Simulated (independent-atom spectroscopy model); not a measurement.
# X-ray reflectivity of ZnSe / BaTiO₃ / Si₃N₄ / Ga₂O₃ / SrTiO₃

Model calculation of the specular X-ray reflectivity by Parratt recursion with Névot-Croce roughness and Henke factors; no beam divergence or background; θ is the grazing angle of incidence, not 2θ. Photon energy 8047.8 eV; layers from the top.

| layer | density (g/cm³) | thickness (nm) | roughness of its top (nm) |
| --- | --- | --- | --- |
| ZnSe | 4.55 | 26.6 | 0.89 |
| BaTiO₃ | 5.89 | 26.2 | 0.63 |
| Si₃N₄ | 3.05 | 2.06 | 0.69 |
| Ga₂O₃ | 5.77 | 5.44 | 0.11 |
| SrTiO₃ | 5.12 | substrate | 0.8 |

(θ (°), log₁₀ R): (0.070, -0.01), (0.090, -0.01), (0.110, -0.01), (0.130, -0.01), (0.150, -0.02), (0.170, -0.02), (0.190, -0.02), (0.210, -0.03), (0.230, -0.04), (0.250, -0.05), (0.270, -0.07), (0.290, -0.17), (0.310, -2.11), (0.330, -0.54), (0.350, -0.77), (0.370, -1.67), (0.390, -1.86), (0.410, -1.92), (0.430, -1.30), (0.450, -1.45), (0.470, -2.27), (0.490, -2.00), (0.510, -2.19), (0.530, -3.42), (0.550, -1.95), (0.570, -1.87), (0.590, -2.48), (0.610, -2.86), (0.630, -2.33), (0.650, -2.66), (0.670, -3.77), (0.690, -2.48), (0.710, -2.36), (0.730, -2.85), (0.750, -3.73), (0.770, -2.84), (0.790, -2.86), (0.810, -3.72), (0.830, -3.33), (0.850, -2.83)

The reflectivity stays below one half from 0.31° on. Away from its ends the grid shows 8 minima deeper than 0.02 in log₁₀ R, and log₁₀ R is -2.8 at 0.85°. Above the critical angle this step would barely resolve the fastest fringes.
